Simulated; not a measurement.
## BaPtSb-type PaNiGe

Level of theory: DFT, PBEsol, scalar-relativistic, collinear spin; plane waves to 420 eV with PAW datasets, Γ-centred 10×10×8 mesh, 0.05 eV Gaussian smearing; PAW files: the program's generated set soft_2.

```cif
data_structure
_symmetry_space_group_name_H-M 'P-6m2'
_symmetry_Int_Tables_number 187
_cell_length_a 4.0780
_cell_length_b 4.0780
_cell_length_c 3.6894
_cell_angle_alpha 90.000
_cell_angle_beta 90.000
_cell_angle_gamma 120.000
_cell_volume 53.14
loop_
_atom_site_label
_atom_site_type_symbol
_atom_site_symmetry_multiplicity
_atom_site_Wyckoff_symbol
_atom_site_fract_x
_atom_site_fract_y
_atom_site_fract_z
_atom_site_occupancy
Pa1 Pa 1 a 0.00000 0.00000 0.00000 1
Ni1 Ni 1 f 0.66667 0.33333 0.50000 1
Ge1 Ge 1 d 0.33333 0.66667 0.50000 1
```

The structure was built from a prototype; whether the compound forms in it isn't claimed.

Magnetic state: non-magnetic, site spin moments none.

The cell above was scaled in volume, and shape and atoms were relaxed at each volume within its symmetry. Energies are counted from the cell above.

| V (Å³/atom) | ΔE (meV/atom) | P (GPa) |
| --- | --- | --- |
| 17.00 | 14.0 | 6.6 |
| 17.36 | ? | ? |
| 17.71 | 0.0 | 0.0 |
| 18.07 | 3.3 | -2.9 |
| 18.42 | 12.5 | -5.4 |

(1) Fill in the withheld row.

(2) What do the points give for the equilibrium volume, the bulk modulus and its pressure derivative (third-order Birch–Murnaghan)?

Answers:

(1) ΔE (meV/atom): 3.3, P (GPa): 3.1.

(2) V0 = 17.71 Å³/atom, B0 = 149 GPa, B0′ = 4.2.

B0·V0 = 148.9 GPa × 17.71 Å³ = 16.45 eV/atom sets the scale: near the minimum ΔE ≈ ½ B0 V0 x², with x = V/V0 − 1, and a pressure of 1.5 GPa squeezes the volume by about 1 %. At the ends of the curve: x = −4.0 % predicts 13.0 meV/atom and the run gives 14.0; x = +4.0 % predicts 13.3 meV/atom and the run gives 12.5. Compression costs more and expansion less than the parabola says, since the crystal stiffens as it shrinks; B0′ measures that.

No spin–orbit coupling, a notable omission for heavy elements. The starting moments died out; a magnetic state reached from other starts isn't excluded. The run is a metal.

Timing: 3 of the runs behind this (inputs of 3 atoms) took 33 to 43 s of wall time each, on 4 threads of Arm Neoverse V1. Launch command: `dft run input.yaml --threads 4 --pin off --max-ram 4096MiB --backend cpu --events-out ev --progress --plain --runs-dir out`. The hosts were shared with other jobs. The program was a development build.
